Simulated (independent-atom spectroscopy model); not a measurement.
Simulated ion backscattering from a thin film (Rutherford cross sections with L'Ecuyer screening, mean atomic weights, no energy loss or resonances); ideal resolution, and atoms about as light as the ion give no peak. Conditions: 0.3 MeV ¹H ions, scattering angle 160°.

Q: Which composition gives this spectrum?

```
energy (keV)  relative intensity
       234.9                33.2
       272.1                89.0
       279.7               100.0
```

In this model the signal per atom, relative to the largest, is 0.0950 for the peak at 234.9, 0.594 for the peak at 272.1, 1.00 for the peak at 279.7.

A. CaFe₂O₄
B. Ca₃Fe₂O₇
C. CaFe₄O₆
D. CaFe₅O₇

A: B. Assignments: 234.9 O, 272.1 Ca, 279.7 Fe. Intensity over signal per atom gives O 33.2/0.0950 ≈ 350, Ca 89.0/0.594 ≈ 150, Fe 100.0/1.00 ≈ 100, in the ratio 7 : 3 : 2.
